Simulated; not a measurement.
# Li: a form to analyse

This cell was written in a non-standard basis with a shifted origin.

```cif
data_Li2
_chemical_formula_sum 'Li2'
_space_group_name_H-M_alt 'P 1'
_space_group_IT_number 1
_cell_length_a 7.26328
_cell_length_b 4.19345
_cell_length_c 4.19345
_cell_angle_alpha 60.000
_cell_angle_beta 54.736
_cell_angle_gamma 30.000
loop_
_space_group_symop_operation_xyz
  'x, y, z'
loop_
_atom_site_label
_atom_site_type_symbol
_atom_site_fract_x
_atom_site_fract_y
_atom_site_fract_z
_atom_site_occupancy
Li1 Li 0.63624 0.18717 0.75620 1
Li2 Li 0.38624 0.18717 0.50620 1
```

**Question.** What is the symmetry of this crystal? Give space group, standard cell and sites.

**Answer.** Cubic, point group m-3m, Pearson symbol cF8, diamond structure; the primitive cell holds 2 atoms. Sites, in one of the equivalent choices of origin:

Space group Fd-3m, origin choice 1 (No. 227); a = b = c = 5.930 Å, α = β = γ = 90.00°

| atom | site | symmetry | x | y | z |
|---|---|---|---|---|---|
| Li | 8a | -43m | 0.0000 | 0.0000 | 0.0000 |

Cell and atoms are relaxed ones (r2SCAN, not spin-polarised, no dispersion term). The cell is a decorated prototype, which may or may not be a known phase. Worked out with spglib and pymatgen to 0.01 Å.
